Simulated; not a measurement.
A comparison from first-principles data. Bulk modulus and its pressure derivative give the pressure that a small compression needs; a soft, simple solid makes a sensitive pressure gauge, a stiff one a good anvil or seat.

The reference row is MgO. Hydrostatic compression by 5 % of the volume (V₀/V = 1.0526), no change of phase.

Methods, by column: B₀, B₀′: r²SCAN, Birch–Murnaghan fit of energy against volume; volume per atom: r²SCAN, relaxed cell.

Runs started from generated or typed cells of the structure named: MgO. Not checked to be the ambient phase: BaCdSbF (P4/nmm, tP8); SrPd2Si2 (I4/mmm, tI10); RhGe (Pnma, oP8). No claim is made that these are known or stable phases: V5Si3 (I4/mcm, tI32). Run without spin polarisation: V5Si3 (I4/mcm, tI32). Spin–orbit coupling is left out unless named.

The figures follow from the printed values by these rules: linear estimate = B₀ × compression; P = (B₀/B₀′)[(V₀/V)^B₀′ − 1]; modulus under load = B₀ + B₀′P; relative pressure = P/P_ref.

```csv
crystal,B₀ (GPa),B₀′,V (Å³/atom),linear estimate (GPa),Murnaghan pressure (GPa),modulus there (GPa),pressure (relative)
"BaCdSbF (P4/nmm, tP8)",41.4,4.4,26.09,2.1,1.310,47.2,0.138
"SrPd2Si2 (I4/mmm, tI10)",99.0,5.8,18.51,5.0,5.910,133,0.62
"RhGe (Pnma, oP8)",158,5.6,15.09,7.9,9.382,211,0.98
"MgO (rock salt), reference",167,4.1,9.29,8.4,9.527,206,1.00
"V5Si3 (I4/mcm, tI32)",207,4.2,12.83,10,11.84,257,1.24
```

Problem. Check the column «Murnaghan pressure (GPa)» against the rules: one row is wrong, and what depends on it inherits the slip. Find and correct it.

Solution. The row of BaCdSbF (P4/nmm, tP8) shows 1.310. From its own inputs, P = (41.4/4.4) × (1.0526^4.4 − 1) = 2.381 GPa. Carried on: modulus there: 41.4 + 4.4 × 2.381 = 51.9 GPa; relative pressure: 2.381/9.527 = 0.25. The other rows agree with the rules.

With the correction: By relative pressure (highest first): V5Si3 (I4/mcm, tI32) (1.24 ± 0.064), MgO (1.00 ± 0.051) ≈ RhGe (Pnma, oP8) (0.98 ± 0.050), SrPd2Si2 (I4/mmm, tI10) (0.62 ± 0.032), BaCdSbF (P4/nmm, tP8) (0.25 ± 0.013). The ± follows from allowances picked for this note (B₀ 5 %, B₀′ 0.4), carried to first order and added in quadrature, each row's own inputs moving alone; ≈ joins neighbours closer than their two ± added in quadrature.

B₀′ is the least certain number of such a fit, often by half a unit. Where several phases of a formula are at hand, those over 0.1 eV/atom above the lowest were not drawn (by r²SCAN where it compared them, else by the largest value; a layered or molecular lowest phase counts only with a dispersion term); other phases could lie lower still. The rows are a sample and no shortlist: familiar crystals first, some related and some not, whatever their agreement with measurement; tables with many equal figures were not kept. Limits of the draw: no layered crystals, B₀′ of 2 to 8; no unfamiliar magnets, and cubic perovskites only if shown or known to be stable. As a rule kept out of such tables: 4f compounds, open-shell compounds run without a Hubbard term, cells found unstable in the tests at hand, cells close to a higher symmetry, and runs set to a pressure or over 12 % in volume from the crystal's fullest run.
